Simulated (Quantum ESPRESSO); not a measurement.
```
CsICl2
1.0
    3.10569     1.79307     4.10197
   -3.10569     1.79307     4.10197
    0.00000    -3.58614     4.10197
Cl I Cs
2 1 1
Direct
  0.70632   0.70632   0.70632
  0.29368   0.29368   0.29368
  0.50000   0.50000   0.50000
  0.00000   0.00000   0.00000
```

Cell and atoms were relaxed with PBEsol from Materials Project entry mp-22990, within its symmetry.

Task: What does PBEsol (Quantum ESPRESSO, PseudoDojo norm-conserving, 70 Ry, without SOC) give for the electronic structure near the Fermi level?

Result: The PBEsol gap is indirect, 2.14 eV, from F to 57 % of the way from Z to Γ; the smallest direct gap is 2.46 eV. Without spin-orbit coupling, band edges of such heavy elements can be off by tenths of an eV.
